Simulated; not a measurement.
Formation energy of CsCl-type AcBi

Computed with an electronic-structure code (plane waves, PAW, 600 eV cutoff): r²SCAN, scalar-relativistic, no spin polarisation, Γ-centred 8×8×8 mesh, 0.05 eV Gaussian smearing. The datasets are the program's generated set soft_2.

The start was a prototype's sites filled with these elements, not a measured cell.

Symmetry: Pm-3m, No. 221, cubic system. Conventional cell: a = 4.181 Å, b = 4.181 Å, c = 4.181 Å, α = 90.00°, β = 90.00°, γ = 90.00°. Ac (site symmetry m-3m) is surrounded by 8 Bi at 3.62 Å. Bi (site symmetry m-3m) is surrounded by 8 Ac at 3.62 Å. (Neighbours are counted to 15 % beyond the shortest distance.)

The elements were computed in their standard states with the same datasets, cutoff and functional (metals past bismuth relaxed, though not below 94.5 % of their measured volumes, the rest of the way estimated from pressure and bulk modulus). Total energies depend on the potentials used, so only differences within one code and one set of settings carry meaning.

Energy of the relaxed cell (2 atoms, smearing extrapolated to zero): -28455.753 eV. Elements, in eV/atom: Ac -16042.717, Bi -12411.058.

Question: What is the formation energy?

Answer: [-28455.753 − (1 × -16042.717 + 1 × -12411.058)] / 2 = -0.99 eV/atom, or -95 kJ per mole of atoms.

The value is for 0 K, without zero-point energy. A negative value shows stability against the elements alone, not against other compounds or structures.

Bader charges against formal ones: Ac +1.60 (+3), Bi −1.60 (−3). The cations give up 53 % of the formal charge; Bader charges stay under formal ones because the anions' density reaches into the cations' basins, the more so the higher the formal charge and the softer the anion.

Formal charges Ac³⁺, Bi³⁻ balance and leave closed shells on every ion, yet the run finds no gap: the anions' valence bands overlap the cations' empty bands by 0.3 eV on the mesh. Semilocal functionals make gaps too small, by up to about 1 eV in such compounds, so the real crystal may have a narrow gap or be a semimetal.

Spin–orbit coupling, which matters for such heavy elements, is left out.

Run times: 6 of the runs behind this (r2SCAN single point; inputs of 2 atoms) took 8.5 to 31 s of wall time each (median 9.2 s), on 2 threads (processor not recorded). The program was a development build.
